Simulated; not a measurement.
# Exchange couplings of VOF₂

The calculation used an electronic-structure code, DFT PBE+U, scalar-relativistic, plane waves, PAW.

```xyz
4
Lattice="5.0577 -1.8659 0.0000 5.0577 1.8659 0.0000 -0.9037 0.0000 2.9498" Properties=species:S:1:pos:R:3 pbc="T T T"
V     5.0577    1.7497    0.0000
O     5.0577    0.0681    0.0000
F     8.4707    0.0848    1.1097
F     0.7410    0.0848    1.8401
```

```
plane-wave cutoff                                : 420 eV
Γ-centred k-mesh                                 : 8×8×10
occupation rule                                  : Fermi–Dirac smearing, 0.05 eV
U_eff on Löwdin-orthogonalised atomic d orbitals : V 3.25 eV
list of starting moments (μB, in atom order)     : 2 0 0 0
check for lower electronic states after the SCF  : on
```

The cell is taken as given, not relaxed at this level: it stands at -2.9 GPa with forces up to 1.07 eV/Å, and couplings move with the geometry.

Converged site moments (μB): V +0.80, O -0.14. Site moments are spin moments in atom-centred spheres that scale with the neighbour distance. Atoms are counted from 1 in the order above. Couplings come from the magnetic force theorem on a 8×8×8 mesh, for E = −Σ J e·e over ordered pairs of unit vectors, so positive J favours parallel moments.

**Question.** What are the nearest couplings and the ordering temperature?

**Answer.** The couplings:

```tsv
atom	partner	distance (Å)	J (meV)	count
V1	V1	3.08	2.03	2
V1	V1	3.73	0.34	2
V1	V1	4.84	0.08	4
V1	V1	5.39	0.00	4
V1	V1	5.43	0.00	4
V1	V1	6.17	-0.02	2
```

With all couplings within the mesh's reach, farther shells too, the ordering temperature for classical moments is 39 K in mean field, which tends to overestimate it.

Cost: 1 run of about 13 core-minutes, on Arm Neoverse V2 (shared hosts).